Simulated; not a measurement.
ZnO with Rb replacing Zn: gradients before and after relaxing the atoms

Start: a supercell of ZnO (wurtzite type, P6_3mc) built from an entry of the Crystallography Open Database (COD), with all atoms left at the host's positions.

```cif
data_RbZn15O16
_symmetry_space_group_name_H-M 'P3m1'
_symmetry_Int_Tables_number 156
_cell_length_a 6.4986
_cell_length_b 6.4986
_cell_length_c 10.4114
_cell_angle_alpha 90.000
_cell_angle_beta 90.000
_cell_angle_gamma 120.000
loop_
_atom_site_label
_atom_site_type_symbol
_atom_site_symmetry_multiplicity
_atom_site_Wyckoff_symbol
_atom_site_fract_x
_atom_site_fract_y
_atom_site_fract_z
Rb Rb 1 a 0.0000 0.0000 0.2500
Zn2 Zn 1 a 0.0000 0.0000 0.7500
Zn3 Zn 3 d 0.0000 0.5000 0.2500
Zn4 Zn 3 d 0.0000 0.5000 0.7500
Zn9 Zn 3 d 0.1667 0.8333 0.0000
Zn10 Zn 3 d 0.1667 0.8333 0.5000
Zn15 Zn 1 c 0.6667 0.3333 0.0000
Zn16 Zn 1 c 0.6667 0.3333 0.5000
O17 O 3 d 0.1667 0.8333 0.1895
O18 O 3 d 0.1667 0.8333 0.6895
O23 O 1 c 0.6667 0.3333 0.1895
O24 O 1 c 0.6667 0.3333 0.6895
O25 O 1 a 0.0000 0.0000 0.4395
O26 O 1 a 0.0000 0.0000 0.9395
O27 O 3 d 0.0000 0.5000 0.4395
O28 O 3 d 0.0000 0.5000 0.9395
```

One atom of each set is listed.

Level of theory: DFT, PBE, plane waves and PAW, scalar-relativistic, 420 eV cutoff, Γ-centred 3×3×2 k-points, Fermi–Dirac smearing 0.01 eV, cell charge -1.

The largest force at the start is 8.6 eV/Å. Relaxing the ions at fixed cell moves them by 0.867 Å at most (atom 25, O) and 0.218 Å rms.

| site | moved (Å) | first shell before | first shell after | V_zz before (10²¹ V/m²) | η before |
| --- | --- | --- | --- | --- | --- |
| Rb | 0.370 | 4 O at 1.97–1.98 Å | 4 O at 2.40–2.47 Å | -2.10 | 0.00 |
| Zn2 | 0.188 | 4 O at 1.97–1.98 Å | 5 O at 2.00–2.18 Å | -0.34 | 0.00 |
| Zn3 | 0.127 | 4 O at 1.97–1.98 Å | 4 O at 1.90–2.04 Å | 1.41 | 0.44 |
| Zn4 | 0.068 | 4 O at 1.97–1.98 Å | 4 O at 1.93–1.97 Å | -0.21 | 0.61 |
| Zn9 | 0.130 | 4 O at 1.97–1.98 Å | 4 O at 1.90–1.99 Å | -1.15 | 0.09 |
| Zn10 | 0.152 | 4 O at 1.97–1.98 Å | 4 O at 1.96–1.99 Å | -1.07 | 0.32 |
| Zn16 | 0.144 | 4 O at 1.97–1.98 Å | 4 O at 1.98–1.99 Å | 0.41 | 0.00 |
| O17 | 0.286 | 3 Zn at 1.97–1.98 Å, 1 Rb at 1.98 Å | 3 Zn at 1.90 Å, 1 Rb at 2.40 Å | -6.11 | 0.07 |
| O18 | 0.148 | 4 Zn at 1.97–1.98 Å | 4 Zn at 1.94–2.00 Å | -0.69 | 0.39 |
| O23 | 0.097 | 4 Zn at 1.97–1.98 Å | 4 Zn at 1.98 Å | 0.66 | 0.00 |
| O24 | 0.131 | 4 Zn at 1.97–1.98 Å | 4 Zn at 1.97–1.99 Å | -0.31 | 0.00 |
| O25 | 0.867 | 1 Rb at 1.97 Å, 3 Zn at 1.98 Å | 4 Zn at 1.97–2.18 Å, 1 Rb at 2.47 Å | -5.12 | 0.00 |
| O27 | 0.057 | 4 Zn at 1.97–1.98 Å | 4 Zn at 1.98–2.04 Å | 0.51 | 0.90 |
| O28 | 0.069 | 4 Zn at 1.97–1.98 Å | 4 Zn at 1.93–1.99 Å | -0.59 | 0.30 |

Problem. How do the gradients change?

Solution. 

```tsv
site	V_zz after	η after	change of V_zz
Rb	-9.15	0.00	-7.05
Zn2	-1.90	0.00	-1.56
Zn3	5.66	0.12	+4.25
Zn4	0.72	0.92	–
Zn9	-3.29	0.47	-2.14
Zn10	-3.94	0.46	–
Zn16	1.33	0.00	+0.92
O17	-9.24	0.07	-3.13
O18	-2.58	0.75	-1.89
O23	-0.21	0.00	-0.87
O24	0.38	0.00	+0.69
O25	-6.99	0.00	-1.87
O27	-1.22	0.67	–
O28	-1.09	0.73	-0.50
```

The largest change of V_zz along a kept axis is on Rb, from -2.10 to -9.15. Small gradients that grow severalfold: Zn16 (0.41 to 1.33), Zn2 (-0.34 to -1.90). Where |V_zz| stays above 0.1 and the axes keep their order, η moves most on O28, from 0.30 to 0.73. On Zn9 V_xx and V_yy change places (or their axes turn by over 50°), so the two values of η hide a larger change. V_zz changes sign on O23 (same axis), O24 (same axis). On Zn10, O27, Zn4 the largest principal value lies along another axis in the second run, so the two V_zz can't be compared directly. The table leaves out 2 of the 16 sites, with |V_zz| up to 0.87; their tensors move by 0.50 at most along any direction. The statements above cover all sites. The electronic state changes along with the positions (a gap opens), so the changes aren't those of geometry alone. The host's own positions weren't relaxed first, so part of the change far from the defect can be the host's relaxation.

The defect repeats with the cell of 32 atoms, so it feels its images: sites between two images don't show the values beside a lone defect, and zeros or small values of η there can come from the images' arrangement. O and Zn carry a gradient in the pure host already, so the values there aren't the defect's effect alone. A uniform background compensates the cell's charge. Without spin–orbit coupling (the program notes it for Rb) the gradients can shift by some per cent, and by up to a factor of two, as the program warns.
Before: The run isn't spin-polarised, and a state with spin may lie lower. The defect cell has no gap above 0.1 eV on its mesh, so the values can hang on the smearing and the k-mesh. The cell keeps the host's lattice, where the PBE pressure is 14 GPa (in a charged cell this depends on the convention for the mean potential). The neighbours have not yet relaxed around the defect (largest force 8.6 eV/Å), so the values at and beside it are those of a strained start, not of the defect in a real crystal.
After: The relaxation keeps the site symmetry 3m of the start, so the impurity can move only along its axis; a start off the site could end lower. With a gap of 0.7 eV on this mesh, small gradients can still move by 0.1 × 10²¹ V/m² or more as the k-mesh gets denser. The cell keeps the host's lattice, where the PBE pressure is 10 GPa (in a charged cell this depends on the convention for the mean potential).

Of two timed runs behind this (inputs of 32 atoms), the shorter took 63 s of wall time and the longer 3.8 min, on one thread of Intel Xeon Platinum 8488C (Sapphire Rapids). Launch command: `dft run input.yaml --threads 1 --pin off --max-ram 3072MiB --backend cpu --events-out ev --progress --plain --runs-dir out`. The machines were shared, so the times are rough. The program was a development build.
